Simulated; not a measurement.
Gd vacancy in GdSi2Rh3

Level of theory: PBE, collinear spin, scalar-relativistic; plane waves to 420 eV (PAW set soft_2), k-mesh 3×3×3.

The relaxed host crystal (no gap at this level of theory):

```xyz
6
Lattice="5.5325 0.0000 0.0000 -2.7663 4.7913 0.0000 0.0000 0.0000 3.6842" Properties=species:S:1:pos:R:3 pbc="T T T"
Gd    0.0000    0.0000    0.0000
Rh    2.7663    0.0000    1.8421
Rh   -1.3831    2.3957    1.8421
Rh    1.3831    2.3957    1.8421
Si    2.7663    1.5971    0.0000
Si    0.0000    3.1942    0.0000
```

Supercell of 18 atoms, rows of the matrix [[-1,-1,-1],[0,1,-1],[1,0,-1]] times the cell vectors; Gd vacancy at (0.000, 0.000, 0.000) in fractions of the cell above. Atoms are relaxed at the host's cell. The cell loses 1 of its 3 Gd, so this is a heavily defective crystal.

Distances from the empty Gd site (Å), by shell of the perfect crystal:

| shell | perfect crystal | relaxed, charge 0 |
| --- | --- | --- |
| 6 Si | 3.19 | 2.96 |

```
charge  moment of the cell (μB)  gap of the cell on the mesh (eV)
     0                    14.06                              0.00
```

At charge 0 the unpaired electrons sit on atoms with moments (μB): 2 Gd of 6.95.

No formation energy is given, since most atoms moved, so the host may distort by itself.

Caveats: Gd without a U keeps its half-filled shell, but its 4f levels lie too near the Fermi level; open f or d shells may hold a state above the lowest; most atoms moved far, the host may distort by itself; small supercell, so energies and levels can be off by tenths of an eV; the atoms kept the symmetry of the start, so a distorted state could lie lower.

Wall-clock times, where recorded: PBE single point (18 atoms), 15 s; PBE cell relaxation (6 atoms), 18 s; PBE relaxation (17 atoms), 46 s. They ran on 8 threads of Arm Neoverse V2. Launch command: `dft run input.yaml --threads 8 --pin off --max-ram 14336MiB --backend cpu --events-out ev --progress --plain --runs-dir out`. This isn't a like-for-like benchmark. The machines were shared, so the times are rough. The program was a development build.
